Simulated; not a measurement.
Crystals of one structure type (NiAs type) and one family of elements, relaxed and computed with plane-wave PAW PBE.

```
crystal  V (Å³/atom)  B₀ by P(V) fit (GPa)
-------  -----------  --------------------
CdO            13.77                     ?
HgO            15.21                   104
HgS            22.15                  62.8
CdSe           23.94                  59.4
HgSe           24.86                  54.4
HgTe           29.44                  43.7
```

Question: Fit a straight line to ln B₀ against ln V and predict the withheld value.

Answer: Least squares on the 5 shown rows: ln B₀ = -1.30 × ln V + (8.182), with a scatter of 2 %. For CdO this gives 118. The run itself gave 119, within the scatter.

Constructed cells (a structure type filled with these elements, in neither database checked): CdO, NiAs type; HgO, NiAs type; HgS, NiAs type; CdSe, NiAs type; HgSe, NiAs type; HgTe, NiAs type. The NiAs type is not the usual ambient phase of any of the six compounds. All cells were relaxed under the symmetry of their starts (and spin orders); stability against distortions was not tested throughout. Spin–orbit coupling is left out wherever it is not named.

Potentials: the later of the program's two PAW sets.
